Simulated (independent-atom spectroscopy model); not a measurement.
Calculated thin-foil intensities (RBEB ionisation, xraylib yields and rates) for an ideal detector. Only a fixed set of main lines is modelled (Kα, Kβ; from Sc Lℓ, Lη, Lα, Lβ1-4,6,15, Lγ1-3; from Gd Mα and Mβ, which are rough), and Siegbahn partners within 80 eV are merged at their weighted mean. Lines under 0.5 % are left out. Conditions: 200 keV beam, spectrum up to 20 keV.

Q: Every element of the compound shows at least one peak. Which elements are present, and in what ratio?

| energy (keV) | relative intensity |
| --- | --- |
| 0.957 | 5.2 |
| 0.984 | 2.2 |
| 1.098 | 100.0 |
| 1.125 | 45.5 |
| 1.193 | 5.6 |
| 1.792 | 1.6 |
| 1.876 | 0.56 |
| 1.909 | 74.3 |
| 1.977 | 22.6 |
| 2.042 | 41.3 |
| 2.124 | 17.1 |
| 2.196 | 2.7 |
| 2.219 | 0.50 |
| 7.822 | 2.2 |
| 8.904 | 46.1 |
| 9.243 | 92.1 |
| 9.336 | 0.50 |
| 10.176 | 2.7 |
| 10.217 | 0.54 |
| 10.263 | 12.9 |
| 10.354 | 18.6 |
| 10.511 | 3.3 |
| 10.596 | 8.3 |
| 12.096 | 3.6 |
| 12.466 | 1.6 |
| 15.691 | 7.3 |
| 15.775 | 13.9 |
| 17.662 | 3.5 |

In this model the signal per atom, relative to the largest, is 0.589 for the peak at 1.098, 0.649 for the peak at 2.042, 1.00 for the peak at 1.909.

A: Zr₆Ga₁₆Os₇. Assignments: 0.957 Ga Lℓ, 0.984 Ga Lη, 1.098 Ga Lα1,2, 1.125 Ga Lβ1, 1.193 Ga Lβ3,4, 1.792 Zr Lℓ, 1.876 Zr Lη, 1.909 Os Mα1,2, 1.977 Os Mβ, 2.042 Zr Lα1,2, 2.124 Zr Lβ1, 2.196 Zr Lβ3,4, 2.219 Zr Lβ2,15, 7.822 Os Lℓ, 8.904 Os Lα1,2, 9.243 Ga Kα1,2, 9.336 Os Lη, 10.176 Os Lβ4, 10.217 Os Lβ6, 10.263 Ga Kβ1,3, 10.354 Os Lβ1, 10.511 Os Lβ3, 10.596 Os Lβ2,15, 12.096 Os Lγ1, 12.466 Os Lγ2,3, 15.691 Zr Kα2, 15.775 Zr Kα1, 17.662 Zr Kβ1,3. Intensity over signal per atom gives Ga 100.0/0.589 ≈ 170, Zr 41.3/0.649 ≈ 64, Os 74.3/1.00 ≈ 74, in the ratio 16 : 6 : 7.
